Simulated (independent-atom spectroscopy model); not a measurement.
Microprobe k-ratios of CaPHO₄

Material: CaPHO₄, density 2.947 g/cm³ (from a DFT-relaxed cell). Simulated microprobe data: single-scattering Monte Carlo (8000 tracks, Dirac elastic cross sections, Joy-Luo stopping), k-ratios against notional pure-element standards, absorption on the way out, no fluorescence or Coster-Kronig feeding. H to Be give no line. Absorption of lines under 1 keV comes from tables that are poor there, so their k-ratios are uncertain by tens of per cent; lines near an edge of the matrix are ill-defined too.

Beam 25 keV at normal incidence, take-off angle 40°.

```csv
line,mass share (%),k-ratio,k / mass fraction,escaping fraction,mean depth (nm)
Ca Kα,29.5,0.259,0.88,0.85,1400
P Kα,22.8,0.174,0.76,0.67,1500
O Kα,47.0,0.0715,0.15,0.06,1700
```

Run: 1.2 s of CPU time on 1 thread of Intel(R) Xeon(R) Processor @ 2.60GHz (shared host), peak memory 0.87 GiB. The time includes the standards where they had not yet been cached.
